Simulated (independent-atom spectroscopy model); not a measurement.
**X-ray reflectivity of CeO₂ / Si**

Simulated: specular X-ray reflectivity by Parratt recursion with Névot-Croce roughness and Henke factors; no beam divergence or background; θ is the grazing angle of incidence, not 2θ. Photon energy 8047.8 eV; layers from the top.

```
layer  density (g/cm³)  thickness (nm)  roughness of its top (nm)
 CeO₂             6.99            3.12                       0.59
   Si             2.33       substrate                       0.13
```

```
θ (°)  log₁₀ R
  0.1    -0.04
 0.15    -0.07
  0.2    -0.11
 0.25    -0.55
  0.3    -0.83
 0.35    -1.02
  0.4    -1.18
 0.45    -1.32
  0.5    -1.46
 0.55    -1.59
  0.6    -1.72
 0.65    -1.85
  0.7    -1.97
 0.75    -2.10
  0.8    -2.24
 0.85    -2.37
  0.9    -2.52
 0.95    -2.67
    1    -2.82
 1.05    -2.99
  1.1    -3.17
 1.15    -3.37
  1.2    -3.59
 1.25    -3.84
  1.3    -4.14
 1.35    -4.51
  1.4    -4.99
 1.45    -5.58
  1.5    -5.48
 1.55    -5.07
  1.6    -4.80
 1.65    -4.64
  1.7    -4.53
 1.75    -4.46
  1.8    -4.42
 1.85    -4.40
  1.9    -4.40
 1.95    -4.42
    2    -4.44
 2.05    -4.48
  2.1    -4.52
 2.15    -4.58
  2.2    -4.64
 2.25    -4.70
  2.3    -4.78
 2.35    -4.86
  2.4    -4.94
 2.45    -5.02
  2.5    -5.10
 2.55    -5.18
```

The reflectivity stays below one half from 0.25° on. Away from its ends the grid shows 1 minimum deeper than 0.02 in log₁₀ R, and log₁₀ R is -5.2 at 2.55°.
